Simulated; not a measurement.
An input and the part of its output that reports the observables at the nuclei.

The cell is a diffraction structure from the COD, ions relaxed with PBE at fixed cell.

```yaml
crystal:
  lattice:
    - [9.75225, -3.78405, 0.0]
    - [9.75225, 3.78405, 0.0]
    - [-0.6539728904, 0.0, 7.1817861085]
  atoms:
    - { symbol: Rb, position: [0.4935012474, 0.4935012474, 0.7480073313] }
    - { symbol: Rb, position: [0.5064987526, 0.5064987526, 0.2519926687] }
    - { symbol: Rb, position: [0.7306287442, 0.7306287442, 0.0011068698] }
    - { symbol: Rb, position: [0.2693712558, 0.2693712558, 0.9988931302] }
    - { symbol: Sb, position: [0.9272678175, 0.9272678175, 0.9040046694] }
    - { symbol: Sb, position: [0.0727321825, 0.0727321825, 0.0959953306] }
    - { symbol: Sb, position: [0.0757904936, 0.0757904936, 0.6186061047] }
    - { symbol: Sb, position: [0.9242095064, 0.9242095064, 0.3813938953] }
    - { symbol: Sb, position: [0.0842714039, 0.5671656427, 0.5653547578] }
    - { symbol: Sb, position: [0.4328343573, 0.9157285961, 0.4346452422] }
    - { symbol: Sb, position: [0.9157285961, 0.4328343573, 0.4346452422] }
    - { symbol: Sb, position: [0.5671656427, 0.0842714039, 0.5653547578] }
    - { symbol: O, position: [0.8259219759, 0.1740780241, 0.0] }
    - { symbol: O, position: [0.1740780241, 0.8259219759, 0.0] }
    - { symbol: O, position: [0.9757829281, 0.9757829281, 0.6556849667] }
    - { symbol: O, position: [0.0242170719, 0.0242170719, 0.3443150333] }
    - { symbol: O, position: [0.879102449, 0.879102449, 0.1325915079] }
    - { symbol: O, position: [0.120897551, 0.120897551, 0.8674084921] }
    - { symbol: O, position: [0.0715203718, 0.6686690639, 0.8165074136] }
    - { symbol: O, position: [0.3313309361, 0.9284796282, 0.1834925864] }
    - { symbol: O, position: [0.9284796282, 0.3313309361, 0.1834925864] }
    - { symbol: O, position: [0.6686690639, 0.0715203718, 0.8165074136] }
    - { symbol: O, position: [0.8327750492, 0.8327750492, 0.4915058874] }
    - { symbol: O, position: [0.1672249508, 0.1672249508, 0.5084941126] }
    - { symbol: O, position: [0.1708015645, 0.6542090539, 0.429032953] }
    - { symbol: O, position: [0.3457909461, 0.8291984355, 0.570967047] }
    - { symbol: O, position: [0.8291984355, 0.3457909461, 0.570967047] }
    - { symbol: O, position: [0.6542090539, 0.1708015645, 0.429032953] }
    - { symbol: O, position: [0.9458084182, 0.5252251234, 0.6690605053] }
    - { symbol: O, position: [0.4747748766, 0.0541915818, 0.3309394947] }
    - { symbol: O, position: [0.0541915818, 0.4747748766, 0.3309394947] }
    - { symbol: O, position: [0.5252251234, 0.9458084182, 0.6690605053] }
    - { symbol: O, position: [0.340660204, 0.340660204, 0.6514270766] }
    - { symbol: O, position: [0.659339796, 0.659339796, 0.3485729234] }
kpoints:
  mp_grid: { grid: [3, 3, 3] }
scf:
  occupations: { method: fermi_dirac, width: 0.02 }
hamiltonian:
  xc: r2scan
  pseudopotentials: { kind: paw }
output:
  forces: true
  stress: true
  populations: true
  efg:
    quadrupole_moments_barn: { Rb: 0.1335, Sb: -0.543, O: -0.02558 }
    contact_densities: true
```

```sh
dft run input.yaml --threads 1 --pin off --max-ram 3072MiB --backend cpu --events-out ev --progress --plain --runs-dir out
```

Of the output, the block on the nuclei alone is shown; the set-up, the SCF iterations, energies, forces and stress are cut. One atom of each set with nearly equal values is shown.

```
--- PAW observables at the nuclei: V_zz in 10²¹ V/m², potentials from the cell's mean, atoms counted from 1 ---
  atom   1  Rb V_zz =    +5.407349   η = 0.3309   by run symmetry: allowed   C_q = +17.4550 MHz
            electrostatic potential = -5307.800857 V   contact ρ = 361685.451884 e/Å³
  atom   3  Rb V_zz =    -6.159596   η = 0.2231   by run symmetry: allowed   C_q = -19.8833 MHz
            electrostatic potential = -5308.154955 V   contact ρ = 361685.318915 e/Å³
  atom   5  Sb V_zz =   +11.647301   η = 0.1575   by run symmetry: allowed   C_q = -152.9254 MHz
            electrostatic potential = -8406.035704 V   contact ρ = 1349090.832489 e/Å³
  atom   7  Sb V_zz =    -7.646108   η = 0.5358   by run symmetry: allowed   C_q = +100.3910 MHz
            electrostatic potential = -8405.552655 V   contact ρ = 1349096.713584 e/Å³
  atom   9  Sb V_zz =    +6.358194   η = 0.8563   by run symmetry: allowed   C_q = -83.4811 MHz
            electrostatic potential = -8406.044408 V   contact ρ = 1349090.549762 e/Å³
  atom  13  O  V_zz =    -9.108174   η = 0.6953   by run symmetry: allowed   C_q = +5.6336 MHz
            electrostatic potential = -623.557168 V   contact ρ = 2153.734108 e/Å³
  atom  15  O  V_zz =   -12.067928   η = 0.4623   by run symmetry: allowed   C_q = +7.4643 MHz
            electrostatic potential = -622.351377 V   contact ρ = 2152.575826 e/Å³
  atom  17  O  V_zz =   +11.280685   η = 0.9351   by run symmetry: allowed   C_q = -6.9773 MHz
            electrostatic potential = -623.201130 V   contact ρ = 2153.065382 e/Å³
  atom  19  O  V_zz =   +11.594843   η = 0.7058   by run symmetry: allowed   C_q = -7.1717 MHz
            electrostatic potential = -623.446670 V   contact ρ = 2152.893324 e/Å³
  atom  23  O  V_zz =    -9.169459   η = 0.3516   by run symmetry: allowed   C_q = +5.6715 MHz
            electrostatic potential = -622.810635 V   contact ρ = 2152.729777 e/Å³
  atom  25  O  V_zz =   -10.981748   η = 0.8981   by run symmetry: allowed   C_q = +6.7924 MHz
            electrostatic potential = -623.292116 V   contact ρ = 2153.657806 e/Å³
  atom  29  O  V_zz =   -10.075876   η = 0.7974   by run symmetry: allowed   C_q = +6.2321 MHz
            electrostatic potential = -623.616977 V   contact ρ = 2153.837464 e/Å³
  atom  33  O  V_zz =   +12.096637   η = 0.4122   by run symmetry: allowed   C_q = -7.4820 MHz
            electrostatic potential = -623.204169 V   contact ρ = 2152.354701 e/Å³
```

Hardware: 1 thread of Arm Neoverse V1 (aarch64; 8 cores open to the job, memory cap 3.0 GiB, no GPU), a shared host with a load of 0.3 a core. Wall time 4.3 min, CPU time 4.3 min, peak memory 2.5 GiB.

The largest force is 0.6 eV/Å, so the atoms aren't at the calculated equilibrium and relaxing them would move these values. Without spin–orbit coupling (the program notes it for Rb and Sb) the gradients can shift by some per cent, and by up to a factor of two, as the program warns. With these PAW files V_zz is typically within 2 to 3 % of all-electron values, but misses above 10 % occur on Sb.
